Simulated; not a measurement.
## Property card for PI2

PI₂:
```
CELL_PARAMETERS angstrom
     -1.82854    -0.87241    -6.82728
     -1.00706    -6.72162     0.00000
     -4.20790     0.00000     0.00000
ATOMIC_POSITIONS crystal
  P  0.03846 0.85887 0.38147
  P  0.96154 0.14113 0.61853
  I  0.34748 0.77134 0.57093
  I  0.65252 0.22866 0.42907
  I  0.80065 0.68223 0.82544
  I  0.19935 0.31777 0.17456
```

Space group P-1 (No. 2); conventional cell a = 4.2079 Å, b = 6.7966 Å, c = 7.1215 Å, α = 80.84°, β = 75.12°, γ = 81.48°.

Method: the unnamed program at the LDA level (PAW). Geometry: relaxed at this level of theory. Other levels are named where they apply.

**Cell and energy**

```json
{
 "volume_per_atom": "32.18 Å³",
 "density": "4.90 g/cm³",
 "Formation energy from the elements (no fitted shifts)": "-0.024 eV/atom"
}
```

**Electronic structure**

```json
{
 "band_gap": "1.32 eV (indirect)",
 "valence_band_maximum": "off the standard path, at k = (0.359, -0.297, 0.385) in fractions of the reciprocal vectors",
 "conduction_band_minimum": "at R (k = 0.500, 0.500, 0.500 in fractions of the reciprocal vectors)",
 "smallest_direct_gap_on_the_standard_path": "1.35 eV",
 "electron_effective_mass": "0.45, 0.90, 4.1 mₑ (principal values)",
 "hole_effective_mass": "0.47, 1.3, 5.4 mₑ (principal values)"
}
```

The workflow started from an entry of the Crystallography Open Database (COD, 120 K). Its standing as an ambient phase is unchecked. Symmetry was held in the LDA relaxation; whether a distortion lowers the energy is not shown. A crystal of weakly bound molecules computed without a dispersion correction: the cell and the soft elastic constants depend strongly on that. The references are the lowest solids computed at this level, not always the standard phases. Spin–orbit coupling is left out wherever it is not named.

Potentials: the later of the program's two PAW sets.
